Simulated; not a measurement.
**Sn₂P₂SO₁₂: Field gradients at the nuclei**

The cell is a Materials Project structure (computed, not necessarily an observed phase), atoms as given.

```cif
data_Sn2P2SO12
_symmetry_space_group_name_H-M 'Cc'
_symmetry_Int_Tables_number 9
_cell_length_a 15.1961
_cell_length_b 8.7438
_cell_length_c 9.0714
_cell_angle_alpha 90.000
_cell_angle_beta 123.653
_cell_angle_gamma 90.000
loop_
_atom_site_label
_atom_site_type_symbol
_atom_site_symmetry_multiplicity
_atom_site_Wyckoff_symbol
_atom_site_fract_x
_atom_site_fract_y
_atom_site_fract_z
Sn1 Sn 4 a 0.3957 0.2506 0.9377
Sn3 Sn 4 a 0.6022 0.7583 0.0624
P5 P 4 a 0.4988 0.9596 0.2490
P6 P 4 a 0.8550 0.8946 0.2503
S S 4 a 0.1454 0.8966 0.2505
O11 O 4 a 0.4267 0.0584 0.0836
O12 O 4 a 0.5547 0.3233 0.0912
O13 O 4 a 0.8578 0.8722 0.0838
O17 O 4 a 0.5732 0.9431 0.9138
O18 O 4 a 0.4516 0.6789 0.9163
O19 O 4 a 0.1433 0.1249 0.9105
O23 O 4 a 0.4257 0.1411 0.7749
O24 O 4 a 0.8537 0.9317 0.7745
O25 O 4 a 0.2395 0.1745 0.7706
O29 O 4 a 0.5738 0.8585 0.2286
O30 O 4 a 0.1471 0.0624 0.2273
O31 O 4 a 0.7558 0.8199 0.2250
```

One atom of each set is listed; the run and its k-mesh use a cell of 34 atoms with edges of 8.77, 8.77, 9.07 Å.

All values are calculated (DFT, PBE, plane waves and PAW, scalar-relativistic, 420 eV cutoff, Γ-centred 3×3×3 k-points, Fermi–Dirac smearing 0.02 eV), not measured.

V_zz is the principal component of the electric field gradient with the largest magnitude, η = (V_xx − V_yy)/V_zz and C_Q = eQV_zz/h. ν_Q = 3|C_Q|/[2I(2I − 1)].

S-33: I = 3/2, Q = -69.40 mb; 17O: I = 5/2, Q = -25.58 mb. Quadrupole moments are those of Pyykkö's year-2017 table.

```tsv
site	atoms	first shell	C_Q (MHz)	η	ν_Q (MHz)
S	2	4 O at 1.47–1.48 Å	-2.37	0.32	1.18
O11	2	1 P at 1.54 Å, 1 Sn at 2.03 Å, angle 152°	-8.17	0.17	1.23
O12	2	1 S at 1.48 Å, 1 Sn at 2.11 Å, angle 152°	-9.73	0.12	1.46
O13	2	1 P at 1.55 Å, 1 Sn at 2.02 Å, angle 152°	-8.24	0.14	1.24
O17	2	1 P at 1.54 Å, 1 Sn at 1.99 Å, angle 151°	-7.93	0.15	1.19
O18	2	1 P at 1.54 Å, 1 Sn at 2.03 Å, angle 154°	-8.32	0.16	1.25
O19	2	1 S at 1.48 Å, 1 Sn at 2.15 Å, angle 151°	-9.80	0.12	1.47
O23	2	1 P at 1.54 Å, 1 Sn at 2.01 Å, angle 150°	-8.30	0.22	1.25
O24	2	1 P at 1.54 Å, 1 Sn at 2.01 Å, angle 149°	-8.32	0.20	1.25
O25	2	1 S at 1.48 Å, 1 Sn at 2.09 Å, angle 149°	-9.76	0.17	1.46
O29	2	1 P at 1.53 Å, 1 Sn at 1.99 Å, angle 147°	-8.01	0.24	1.20
O30	2	1 S at 1.47 Å, 1 Sn at 2.12 Å, angle 151°	-9.67	0.16	1.45
O31	2	1 P at 1.54 Å, 1 Sn at 2.02 Å, angle 149°	-8.46	0.19	1.27
```

At O11, O13, O17, O18, O23 and O24 and others V_zz runs parallel to the line that joins its two neighbours (within 4°) in each case. At O12, O19, O25 and O30 V_zz points along the shorter of its two bonds, to S (within 8°) in each case.

Sn, P have no stable isotope with a ground-state quadrupole moment in the table, so these sites are left out.

The largest force is 0.7 eV/Å, so the atoms aren't at the calculated equilibrium and relaxing them would move these values. Without spin–orbit coupling (the program notes it for Sn) the gradients can shift by some per cent, and by up to a factor of two, as the program warns.

Timing: the run behind this (34 atoms in its input) needed 2.9 min of wall time on one thread of Arm Neoverse V1. Command: `dft run input.yaml --threads 1 --pin off --max-ram 2560MiB --backend cpu --events-out ev --progress --plain --runs-dir out`. The host was shared, so the time is rough. The program was a development build.
